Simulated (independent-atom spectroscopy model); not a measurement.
# NaLaMgWO₆: X-ray fluorescence

Material: NaLaMgWO₆, density 6.148 g/cm³ (from a DFT-relaxed cell). Calculated with the Sherman equation for a thick sample under monochromatic light: primary fluorescence only, ideal detector. Only a fixed set of main lines is modelled (Kα, Kβ; from Sc Lℓ, Lη, Lα, Lβ1-4,6,15, Lγ1-3; from Gd Mα and Mβ, which are rough), and Siegbahn partners within 80 eV are merged at their weighted mean. Lines under 1 keV or 0.3 % are left out.

Input settings:

```yaml
task: "xrf"
elements: ["Na", "La", "Mg", "W", "O"]
counts: [1, 1, 1, 1, 6]
density: 6.148   # g/cm^3
photon_energy: 17.479   # keV
incidence_angle: 60   # deg
take_off_angle: 40   # deg
```

Conditions: 17.479 keV photons, incidence 60°, take-off 40° from the surface.

| energy (keV) | assignment | relative intensity | depth (μm) |
| --- | --- | --- | --- |
| 1.773 | W Mα1,2 | 1.7 | 0.55 |
| 1.834 | W Mβ | 0.54 | 0.51 |
| 4.649 | La Lα1,2 | 6.7 | 2.5 |
| 5.042 | La Lβ1 | 4.7 | 3.0 |
| 5.062 | La Lβ4 | 1.0 | 3.0 |
| 5.143 | La Lβ3 | 1.7 | 3.1 |
| 5.384 | La Lβ2,15 | 1.5 | 3.5 |
| 5.792 | La Lγ1 | 0.77 | 2.9 |
| 6.069 | La Lγ2,3 | 0.58 | 2.8 |
| 7.387 | W Lℓ | 3.6 | 4.1 |
| 8.391 | W Lα1,2 | 100.0 | 5.4 |
| 8.724 | W Lη | 2.0 | 5.8 |
| 9.525 | W Lβ4 | 10.9 | 6.9 |
| 9.612 | W Lβ6 | 1.5 | 7.0 |
| 9.672 | W Lβ1 | 89.6 | 7.1 |
| 9.819 | W Lβ3 | 14.5 | 7.3 |
| 9.960 | W Lβ2,15 | 24.9 | 7.5 |
| 11.285 | W Lγ1 | 16.0 | 6.8 |
| 11.646 | W Lγ2,3 | 5.6 | 6.2 |

The depth is the 1/e sampling depth of each line in this geometry.

Q: How do the shares of the listed intensity compare with the atomic fractions?

A: W: 94.1 % of the intensity, 10.0 % of the atoms; La: 5.9 % of the intensity, 10.0 % of the atoms. Excitation, fluorescence yield and absorption in the matrix differ from line to line. No peak is listed for Na, Mg, O (not excited, outside the range or under the cut).
